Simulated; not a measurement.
## AgAt (space group F-43m, from a cell of AgI)

Method: r²SCAN, scalar-relativistic; no spin polarisation; PAW, 600 eV, 8×8×8 k-mesh, Gaussian smearing of 0.05 eV; PAW files: the program's generated set soft_2.

```
Ag At
1.0
     0.00000    3.38084    3.38084
     3.38084    0.00000    3.38084
     3.38084    3.38084    0.00000
Ag At
1 1
Direct
  0.00000 0.00000 0.00000
  0.75000 0.75000 0.75000
```

The structure was built from a prototype; whether the compound forms in it isn't claimed.

Cell and atoms are those of this level's equilibrium.

The cell has space group F-43m (read at 0.01 Å). In it the stress is 0.01, 0.01, 0.01, 0.00, 0.00, 0.00 GPa and the largest force component 0.000 eV/Å. Each change below starts from this cell, without further relaxation. Stress is in GPa, positive in compression, in the order xx, yy, zz, yz, xz, xy; energies are counted from the cell above.

Task: One atom was moved along a Cartesian axis, and these forces appeared. Which atom, and about how far?
| atom | Fx (eV/Å) | Fy | Fz |
| --- | --- | --- | --- |
| Ag1 | -0.101 | 0.000 | 0.000 |
| At2 | 0.101 | 0.000 | 0.000 |

Result: Atom 1 (Ag) is moved by 0.05 Å along x; the energy changes by 2.5 meV per cell. Moving the other atom the opposite way is the same thing.

Task: What stress follows from an engineering strain of 1 % in xx, atoms carried along?

Result: -0.29, -0.24, -0.24, 0.00, 0.00, 0.00 GPa; the energy changes by 0.7 meV per cell.
The change of the stress over the strain gives a clamped-atom stiffness of about 30 GPa for this component, a secant value that lies under the elastic constant in tension and over it in compression, by several per cent for each per cent of strain.

Task: All atoms and the cell are disturbed at random:
```xyz
2
Lattice="0.0086 3.4123 3.4069 3.4210 0.0304 3.3851 3.4143 3.3838 0.0371" Properties=species:S:1:pos:R:3 pbc="T T T"
Ag    0.0354    0.0448   -0.0412
At    5.0975    5.0750    5.1630
```
Give the energy change, the stress and the forces.

Result: 34.2 meV per cell; stress 0.07, 0.09, 0.11, -1.07, -0.95, 0.83 GPa. The gap on the mesh goes from 0.92 eV to 0.91 eV.
| atom | Fx (eV/Å) | Fy | Fz |
| --- | --- | --- | --- |
| Ag1 | -0.283 | -0.270 | 0.250 |
| At2 | 0.283 | 0.270 | -0.250 |

Kohn–Sham gaps of semilocal functionals lie under measured ones, often by a third or more. Scalar-relativistic only: spin–orbit splittings of the heavy atoms' levels are missing. The cutoff lies a little under the one recommended for one of the datasets.

Cost: 4 timed runs behind this (r2SCAN single point; inputs of 2 atoms) took 26 s to 1.9 min of wall time each, on 2 threads of Arm Neoverse N1. Launch command: `dft run input.yaml --threads 2 --pin off --max-ram 3072MiB --backend cpu --events-out ev --progress --plain --runs-dir out`. The hosts were shared with other jobs. The program was a development build.
